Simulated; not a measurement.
Ta₂GaC:
```cif
data_C2Ga2Ta4
_chemical_formula_sum 'Ta4 Ga2 C2'
_space_group_name_H-M_alt 'P 1'
_space_group_IT_number 1
_cell_length_a 3.12372
_cell_length_b 3.12372
_cell_length_c 13.62998
_cell_angle_alpha 90.000
_cell_angle_beta 90.000
_cell_angle_gamma 120.000
loop_
_space_group_symop_operation_xyz
  'x, y, z'
loop_
_atom_site_label
_atom_site_type_symbol
_atom_site_fract_x
_atom_site_fract_y
_atom_site_fract_z
_atom_site_occupancy
Ta1 Ta 0.33333 0.66667 0.59042 1
Ta2 Ta 0.66667 0.33333 0.40958 1
Ta3 Ta 0.66667 0.33333 0.09042 1
Ta4 Ta 0.33333 0.66667 0.90958 1
Ga1 Ga 0.33333 0.66667 0.25000 1
Ga2 Ga 0.66667 0.33333 0.75000 1
C1 C 0.00000 0.00000 0.00000 1
C2 C 0.00000 0.00000 0.50000 1
```

Relaxed with DFT-PBE with PAW potentials. Indices refer to the conventional cell of P6_3/mmc, a = b = 3.1237 Å, c = 13.6300 Å, α = β = 90.00°, γ = 120.00°.

Question: Simulate the powder diffraction pattern (Cu Kα, λ = 1.54184 Å; lines above 1 %) up to 2θ = 90°.

Answer: Simulated powder pattern, Cu Kα, λ = 1.54184 Å (kinematic, ideal powder, no thermal factors, no anomalous dispersion; the 30 strongest lines at most, above 1 %, up to 2θ = 90°):

| 2θ (°) | d (Å) | I/Imax (%) | hkl |
|---|---|---|---|
| 12.99 | 6.815 | 13 | (0002) |
| 26.15 | 3.407 | 7.0 | (0004) |
| 33.11 | 2.705 | 23 | (1 0 -1 0) |
| 33.78 | 2.653 | 11 | (1 0 -1 1) |
| 38.74 | 2.324 | 100 | (1 0 -1 3) |
| 39.68 | 2.272 | 19 | (0006) |
| 42.68 | 2.119 | 4.5 | (1 0 -1 4) |
| 52.61 | 1.740 | 14 | (1 0 -1 6) |
| 58.39 | 1.580 | 6.5 | (1 0 -1 7) |
| 59.15 | 1.562 | 21 | (1 1 -2 0) |
| 60.85 | 1.522 | 1.6 | (1 1 -2 2) |
| 65.77 | 1.420 | 3.8 | (1 1 -2 4) |
| 68.89 | 1.363 | 1.3 | (0 0 0 10) |
| 69.49 | 1.353 | 2.9 | (2 0 -2 0) |
| 69.88 | 1.346 | 1.6 | (2 0 -2 1) |
| 71.38 | 1.321 | 15 | (1 0 -1 9) |
| 72.98 | 1.296 | 16 | (2 0 -2 3) |
| 73.60 | 1.287 | 19 | (1 1 -2 6) |
| 78.59 | 1.217 | 1.1 | (1 0 -1 10) |
| 83.11 | 1.162 | 3.9 | (2 0 -2 6) |
| 85.49 | 1.136 | 2.0 | (0 0 0 12) |
| 87.89 | 1.111 | 2.3 | (2 0 -2 7) |

The first step of the workflow began from a Materials Project structure, measured or hypothetical; the Crystallography Open Database copy checked does not list it. Whether it is the stable phase at ambient conditions was not checked. Symmetry was held in the PBE relaxation; whether a distortion lowers the energy is not shown. The run is not spin-polarised. Scalar-relativistic: spin–orbit coupling is off unless named, which matters more the heavier the elements.

Potentials: the earlier of the program's two PAW sets.
